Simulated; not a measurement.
KNbO$_{3}$ (tetragonal-perovskite type, space group P4mm)

```
KNbO3
1.0
    3.99247     0.00000     0.00000
    0.00000     3.99247     0.00000
    0.00000     0.00000     4.22404
Nb K O
1 1 3
Direct
  0.50000   0.50000   0.45872
  0.00000   0.00000   0.94107
  0.50000   0.50000   0.89275
  0.50000   0.00000   0.40673
  0.00000   0.50000   0.40673
```

The slice is a (001) plane (indices of the conventional cell) through the point (0.500, 0.500, 0.459) (fractional), spanned by u = [100] and v = [010] in vectors of this cell: u (3.99 Å) and v (3.99 Å, at 90° to u). It covers one period; positions are fractions (u, v).

Method: PBE (plane waves to 420 eV, PAW, scalar-relativistic). k mesh 8×8×8. Near the nuclei the fields are pseudised (PAW); where an atom keeps semicore shells as valence, they peak there. KNbO3 is run without spin polarisation. KNbO3 was relaxed with its symmetry unable to fall. This is a high-temperature form of KNbO3.

Three fields on this plane, each scaled to ten steps between its own extremes (0 low, 9 high; the total valence density on a logarithmic scale, the potential cut 8 eV below its top; x marks points blanked near nuclei; v = 0 in the bottom row):

Map A
```
|xxxxxx001xxxxxxxxxxx100xxxxx|
|xxxxxx012xxxxxxxxxxx210xxxxx|
|xxxxx00124xxxxxxxxx42100xxxx|
|xxxx0001237xxxxxxx7321000xxx|
|xxx000001258xxxxx852100000xx|
|0000000011357999753110000000|
|0011100001124454421100001110|
|1122211000112222211000112221|
|xxx43211000011111000011234xx|
|xxxx753110000000000011357xxx|
|xxxxx8521000000000001258xxxx|
|xxxxxx74210000000001247xxxxx|
|xxxxxx94210000000001249xxxxx|
|xxxxxx95210000000001259xxxxx|
|xxxxxx94210000000001249xxxxx|
|xxxxxx74210000000001247xxxxx|
|xxxxx8521000000000001258xxxx|
|xxxx753110000000000011357xxx|
|xxx43211000011111000011234xx|
|1122211000112222211000112221|
|0011100001124454421100001110|
|0000000011357999753110000000|
|xxx000001258xxxxx852100000xx|
|xxxx0001237xxxxxxx7321000xxx|
|xxxxx00124xxxxxxxxx42100xxxx|
|xxxxxx012xxxxxxxxxxx210xxxxx|
|xxxxxx001xxxxxxxxxxx100xxxxx|
|xxxxxx001xxxxxxxxxxx100xxxxx|
```

Map B
```
|xxxxxx000xxxxxxxxxxx000xxxxx|
|xxxxxx000xxxxxxxxxxx000xxxxx|
|xxxxx00001xxxxxxxxx10000xxxx|
|xxxx0000134xxxxxxx4310000xxx|
|xxx000002556xxxxx655200000xx|
|0000000246777888777642000000|
|0000002467888888888764200000|
|0000124678899999998876421000|
|xxx13567889999999998876531xx|
|xxxx457889999999999988754xxx|
|xxxxx6789999999999999876xxxx|
|xxxxxx78999999999999987xxxxx|
|xxxxxx88999999999999988xxxxx|
|xxxxxx88999999999999988xxxxx|
|xxxxxx88999999999999988xxxxx|
|xxxxxx78999999999999987xxxxx|
|xxxxx6789999999999999876xxxx|
|xxxx457889999999999988754xxx|
|xxx13567889999999998876531xx|
|0000124678899999998876421000|
|0000002467888888888764200000|
|0000000246777888777642000000|
|xxx000002556xxxxx655200000xx|
|xxxx0000134xxxxxxx4310000xxx|
|xxxxx00001xxxxxxxxx10000xxxx|
|xxxxxx000xxxxxxxxxxx000xxxxx|
|xxxxxx000xxxxxxxxxxx000xxxxx|
|xxxxxx000xxxxxxxxxxx000xxxxx|
```

Map C
```
|xxxxxx988xxxxxxxxxxx889xxxxx|
|xxxxxx988xxxxxxxxxxx889xxxxx|
|xxxxx98778xxxxxxxxx87789xxxx|
|xxxx9876678xxxxxxx8766789xxx|
|xxx987666677xxxxx776666789xx|
|9998765555667777766555567899|
|8887665444555565555444566788|
|8887665444444444444444566788|
|xxx87654433333333333445678xx|
|xxxx876543222222222345678xxx|
|xxxxx7654321111111234567xxxx|
|xxxxxx75432100000123457xxxxx|
|xxxxxx75432100000123457xxxxx|
|xxxxxx76432100000123467xxxxx|
|xxxxxx75432100000123457xxxxx|
|xxxxxx75432100000123457xxxxx|
|xxxxx7654321111111234567xxxx|
|xxxx876543222222222345678xxx|
|xxx87654433333333333445678xx|
|8887665444444444444444566788|
|8887665444555565555444566788|
|9998765555667777766555567899|
|xxx987666677xxxxx776666789xx|
|xxxx9876678xxxxxxx8766789xxx|
|xxxxx98778xxxxxxxxx87789xxxx|
|xxxxxx988xxxxxxxxxxx889xxxxx|
|xxxxxx988xxxxxxxxxxx889xxxxx|
|xxxxxx988xxxxxxxxxxx889xxxxx|
```

### Question
Assign the maps to these fields: density of the highest valence band (whole band, smooth part); valence electron density; electrostatic potential energy of an electron, from the cell's mean.

### Answer
A is the density of the highest valence band (whole band, smooth part); B is the electrostatic potential energy of an electron, from the cell's mean; C is the valence electron density.
